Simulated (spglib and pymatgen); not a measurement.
**ZnS: one structure**

Data:

```xyz
36
Lattice="1.9378 1.1188 56.5045 -1.9378 1.1188 56.5045 0.0000 -2.2375 56.5045" Properties=species:S:1:pos:R:3 pbc="T T T"
Zn     1.9378     1.1188    56.5045
Zn     0.0000     0.0000   160.0886
Zn     0.0000     0.0000   147.5446
Zn     0.0000     0.0000   138.1197
Zn     0.0000     0.0000   128.7117
Zn     0.0000     0.0000   116.1507
Zn     0.0000     0.0000   106.7371
Zn     0.0000     0.0000    97.3122
Zn     0.0000     0.0000    87.8872
Zn     0.0000     0.0000    75.3432
Zn     0.0000     0.0000    65.9182
Zn     0.0000     0.0000    53.3685
Zn     0.0000     0.0000    43.9435
Zn     0.0000     0.0000    37.6715
Zn     0.0000     0.0000    28.2466
Zn     0.0000     0.0000    21.9746
Zn     0.0000     0.0000    12.5496
Zn     0.0000     0.0000     6.2776
S      0.0000     0.0000   167.1573
S      0.0000     0.0000   157.7493
S      0.0000     0.0000   145.1884
S      0.0000     0.0000   135.7634
S      0.0000     0.0000   126.3554
S      0.0000     0.0000   113.7945
S      0.0000     0.0000   104.3809
S      0.0000     0.0000    94.9559
S      0.0000     0.0000    85.5479
S      0.0000     0.0000    72.9870
S      0.0000     0.0000    63.5620
S      0.0000     0.0000    51.0122
S      0.0000     0.0000    41.6042
S      0.0000     0.0000    35.3153
S      0.0000     0.0000    25.9073
S      0.0000     0.0000    19.6183
S      0.0000     0.0000    10.2103
S      0.0000     0.0000     3.9214
```

Question: What is the symmetry of this crystal? Give space group, standard cell and sites.

Answer: Trigonal, point group 3m, Pearson symbol hR36; the primitive cell holds 36 atoms. Sites, in one of the equivalent choices of origin:

Space group R3m, hexagonal axes (No. 160); a = b = 3.876 Å, c = 169.514 Å, α = β = 90.00°, γ = 120.00°

```tsv
atom	site	symmetry	x	y	z
Zn	3a	3m	0.0000	0.0000	0.0000
Zn	3a	3m	0.0000	0.0000	0.0556
Zn	3a	3m	0.0000	0.0000	0.1296
Zn	3a	3m	0.0000	0.0000	0.1852
Zn	3a	3m	0.0000	0.0000	0.2407
Zn	3a	3m	0.0000	0.0000	0.3148
Zn	3a	3m	0.0000	0.0000	0.3703
Zn	3a	3m	0.0000	0.0000	0.4259
Zn	3a	3m	0.0000	0.0000	0.4815
Zn	3a	3m	0.0000	0.0000	0.5555
Zn	3a	3m	0.0000	0.0000	0.6111
Zn	3a	3m	0.0000	0.0000	0.6852
Zn	3a	3m	0.0000	0.0000	0.7408
Zn	3a	3m	0.0000	0.0000	0.7778
Zn	3a	3m	0.0000	0.0000	0.8334
Zn	3a	3m	0.0000	0.0000	0.8704
Zn	3a	3m	0.0000	0.0000	0.9260
Zn	3a	3m	0.0000	0.0000	0.9630
S	3a	3m	0.0000	0.0000	0.0139
S	3a	3m	0.0000	0.0000	0.0694
S	3a	3m	0.0000	0.0000	0.1435
S	3a	3m	0.0000	0.0000	0.1991
S	3a	3m	0.0000	0.0000	0.2546
S	3a	3m	0.0000	0.0000	0.3287
S	3a	3m	0.0000	0.0000	0.3842
S	3a	3m	0.0000	0.0000	0.4398
S	3a	3m	0.0000	0.0000	0.4953
S	3a	3m	0.0000	0.0000	0.5694
S	3a	3m	0.0000	0.0000	0.6250
S	3a	3m	0.0000	0.0000	0.6991
S	3a	3m	0.0000	0.0000	0.7546
S	3a	3m	0.0000	0.0000	0.7917
S	3a	3m	0.0000	0.0000	0.8472
S	3a	3m	0.0000	0.0000	0.8843
S	3a	3m	0.0000	0.0000	0.9398
S	3a	3m	0.0000	0.0000	0.9769
```

Coordinates from mp-1202959 of the Materials Project (computed, not measured). Worked out with spglib and pymatgen to 0.01 Å.
